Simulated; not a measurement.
Property card for Ga

Ga:
```
CELL_PARAMETERS angstrom
      4.35411     0.00000     0.00000
     -2.17705     3.77077     0.00000
      0.00000     0.00000     2.71277
ATOMIC_POSITIONS crystal
  Ga 0.33333 0.66667 0.00000
  Ga 0.66667 0.33333 0.00000
```

Space group P6/mmm (No. 191); conventional cell a = b = 4.354 Å, c = 2.713 Å, α = β = 90.00°, γ = 120.00°.

Method: DFT-PBEsol with PAW potentials. Geometry: relaxed at this level of theory. Other levels are named where they apply.

### Cell and energy

| Item | Result |
|---|---|
| Volume per atom | 22.27 Å³ |
| Density | 5.20 g/cm³ |

### Electronic structure

| Quantity | Result |
|---|---|
| Electronic character | metallic (no gap) |
| Density of states at the Fermi level | 0.35 states/eV per atom (mean over ±0.08 eV) |
| Gap with spin–orbit coupling | none (metallic) |

### Mechanics

| Quantity | Result |
|---|---|
| Bulk modulus (Birch–Murnaghan fit) | 48.5 GPa |
| Pressure derivative B′ | 4.3 |
| Elastic constants (relaxed ions, GPa) | C11 = 84.0, C12 = 46.8, C13 = 12.7, C33 = 115, C44 = -13.9 |
| Mechanical stability | unstable (C has a negative eigenvalue) |

### Phonons

| Item | Value |
|---|---|
| Highest zone-centre frequency | 216 cm⁻¹ |
| Zone-centre stability | unstable, softest mode 50i cm⁻¹ |

A made-up cell: these elements were put on the sites of a structure type; neither database checked (COD, Materials Project) lists it. It is not the phase usual at ambient conditions (space group No. 64). The cell was relaxed with PBEsol under the symmetry of its start. As this level gives no gap, shear constants depend on the k-mesh and smearing (Fermi–Dirac, 0.1 eV here). As this level gives no gap, phonon frequencies hold no LO–TO term and depend on the k-mesh and smearing (Fermi–Dirac, 0.1 eV here). Axis ratios of metals converge slowly with the k-mesh, so a and c are less sure than the volume. Scalar-relativistic: spin–orbit coupling is off unless named, which matters more the heavier the elements.

Potentials: the earlier of the program's two PAW sets. The files were generated under PBE; for other functionals the program regenerates the frozen cores, and for LDA and PBEsol the local potential too.
